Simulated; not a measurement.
Y₂F₂N:
```xyz
5
Lattice="3.4634 0.0000 0.0000 -1.7317 2.9994 0.0000 0.0000 0.0000 37.0000" Properties=species:S:1:pos:R:3 pbc="T T F"
F      0.0000     1.9996    15.9186
Y      1.7317     0.9998    17.1693
N      0.0000     0.0000    18.5000
Y      0.0000     1.9996    19.8307
F      1.7317     0.9998    21.0814
```
The layer is periodic in x and y and isolated along z.

Relaxed with PBE.

### Question
All from PBE in a plane-wave PAW code, unless another level is named. Give the dynamical stability at Γ.

### Answer
no clearly imaginary mode.

### Question
Give the highest zone-centre frequency.

### Answer
449 cm⁻¹.

Space group P-3m1 (M2XT2 MXene (fcc sites)-type). The layer was typed in or built on a layer type; whether it exists free-standing was not checked. Symmetry was held in the PBE relaxation. The workflow began spin-polarised and lost its moments. As this level gives no gap, phonon frequencies hold no LO–TO term and depend on the k-mesh and smearing (Fermi–Dirac, 0.1 eV here).

Potentials: the later of the program's two PAW sets.
